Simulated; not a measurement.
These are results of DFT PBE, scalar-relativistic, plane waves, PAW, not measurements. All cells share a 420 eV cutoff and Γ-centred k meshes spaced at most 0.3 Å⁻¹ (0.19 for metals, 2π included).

All energies are static (0 K, no zero-point motion). Larger cells and other orderings weren't all tried, so the list isn't exhaustive. The k mesh leaves about 4 meV/atom of noise in metals. Weakly bound directions are ill-defined at this level, which has no dispersion term (Ti5S8 Pm). No run is spin-polarised.

Problem. Order these relaxed structures of Ti5S8 by energy, lowest first, with the energy over the lowest of them.
A.

```cif
data_structure
_symmetry_space_group_name_H-M 'C2/m'
_symmetry_Int_Tables_number 12
_cell_length_a 11.6568
_cell_length_b 6.8599
_cell_length_c 8.2685
_cell_angle_alpha 90.000
_cell_angle_beta 134.217
_cell_angle_gamma 90.000
_cell_volume 473.88
loop_
_atom_site_label
_atom_site_type_symbol
_atom_site_symmetry_multiplicity
_atom_site_Wyckoff_symbol
_atom_site_fract_x
_atom_site_fract_y
_atom_site_fract_z
_atom_site_occupancy
Ti1 Ti 4 h 0.50000 0.76397 0.50000 1
Ti2 Ti 4 i 0.25524 0.00000 0.01006 1
Ti3 Ti 2 a 0.00000 0.00000 0.00000 1
S1 S 4 i 0.54067 0.00000 0.33230 1
S2 S 8 j 0.70780 0.74976 0.16961 1
S3 S 4 i 0.53653 0.50000 0.33087 1
```

B.

```cif
data_structure
_symmetry_space_group_name_H-M 'Pm'
_symmetry_Int_Tables_number 6
_cell_length_a 5.9473
_cell_length_b 3.4182
_cell_length_c 12.4582
_cell_angle_alpha 90.000
_cell_angle_beta 98.451
_cell_angle_gamma 90.000
_cell_volume 250.51
loop_
_atom_site_label
_atom_site_type_symbol
_atom_site_symmetry_multiplicity
_atom_site_Wyckoff_symbol
_atom_site_fract_x
_atom_site_fract_y
_atom_site_fract_z
_atom_site_occupancy
Ti1 Ti 1 a 0.00921 0.00000 0.98797 1
Ti2 Ti 1 b 0.49212 0.50000 0.98878 1
Ti3 Ti 1 a 0.49873 0.00000 0.51586 1
Ti4 Ti 1 b 0.99552 0.50000 0.50933 1
Ti5 Ti 1 b 0.41395 0.50000 0.73603 1
S1 S 1 b 0.30088 0.50000 0.40094 1
S2 S 1 a 0.79658 0.00000 0.39696 1
S3 S 1 b 0.71611 0.50000 0.63314 1
S4 S 1 a 0.19505 0.00000 0.63401 1
S5 S 1 a 0.62697 0.00000 0.86351 1
S6 S 1 b 0.13064 0.50000 0.86650 1
S7 S 1 a 0.36856 0.00000 0.10404 1
S8 S 1 b 0.86709 0.50000 0.09718 1
```

Solution. A (0 meV/atom), B (28 meV/atom).

Time and hardware: 4 of the runs behind this (PBE cell relaxation; inputs of 3 to 32 atoms) took 50 s to 4.6 min of wall time each, on 1 to 4 threads of various Arm Neoverse and Intel Xeon processors (where recorded). Launch command of the longest: `dft run input.yaml --threads 4 --pin off --max-ram 10240MiB --backend cpu --events-out ev --progress --plain --runs-dir out`. Some hosts were shared, so the times are rough. The program was a development build.
